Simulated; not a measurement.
## KSrH3N2 — 87Sr NMR of the central transition

Cell: a structure deposited in the COD, relaxed with r2SCAN at fixed cell and then changed (all 4 Mg of one site replaced by Sr, ions relaxed).

```cif
data_KSrH3N2
_symmetry_space_group_name_H-M 'Pnma'
_symmetry_Int_Tables_number 62
_cell_length_a 9.3497
_cell_length_b 3.6631
_cell_length_c 9.8901
_cell_angle_alpha 90.000
_cell_angle_beta 90.000
_cell_angle_gamma 90.000
loop_
_atom_site_label
_atom_site_type_symbol
_atom_site_symmetry_multiplicity
_atom_site_Wyckoff_symbol
_atom_site_fract_x
_atom_site_fract_y
_atom_site_fract_z
K K 4 c 0.2123 0.7500 0.1466
Sr Sr 4 c 0.0523 0.2500 0.3656
H9 H 4 c 0.2524 0.7500 0.4528
H13 H 8 d 0.4249 0.0332 0.4219
N21 N 4 c 0.1523 0.7500 0.4951
N25 N 4 c 0.4444 0.2500 0.3603
```

One atom of each set is listed.

Level of theory: DFT, r2SCAN, plane waves and PAW, scalar-relativistic, 500 eV cutoff, Γ-centred 3×8×3 k-points, Fermi–Dirac smearing 0.02 eV.

87Sr has I = 9/2 and Q = 305.0 mb (Pyykkö 2018); at 35.2 T its Larmor frequency is ν₀ = 65.2 MHz. Only the quadrupole interaction is simulated: positions count from each site's isotropic chemical shift, and shift anisotropy, dipolar and J coupling are left out.

Question: Give C_Q, η, the quadrupolar product P_Q = |C_Q|(1 + η²/3)^½, the second-order isotropic shift and the breadth of the pattern (static powder) for each Sr site.

Answer: 

| site | first shell | C_Q (MHz) | η | P_Q (MHz) | δ_QIS (ppm) | breadth (kHz) |
| --- | --- | --- | --- | --- | --- | --- |
| Sr | 4 N at 2.36–2.45 Å | -110 | 0.26 | 111 | -4059 | 1659 |

δ_QIS = −(ν_Q²/30ν₀²)[I(I+1) − 3/4](1 + η²/3) × 10⁶ ppm with ν_Q = 3|C_Q|/[2I(2I−1)]; it falls as 1/B₀² in ppm, and the breadth as 1/B₀ in kHz.

The substituted crystal keeps its parent's cell, where the r2SCAN pressure is 8 GPa, so with r2SCAN the cell would grow if it were relaxed. Without spin–orbit coupling (the program notes it for Sr) the gradients can shift by some per cent, and by up to a factor of two, as the program warns.

Timing: the run behind this (28 atoms in its input) took 6.1 min of wall time on 2 threads of Arm Neoverse V2, with a peak memory of 1.9 GiB. Command: `dft run input.yaml --threads 2 --pin off --max-ram 5120MiB --backend cpu --events-out ev --progress --plain --runs-dir out`. The host was shared, so the time is rough. The program was a development build.
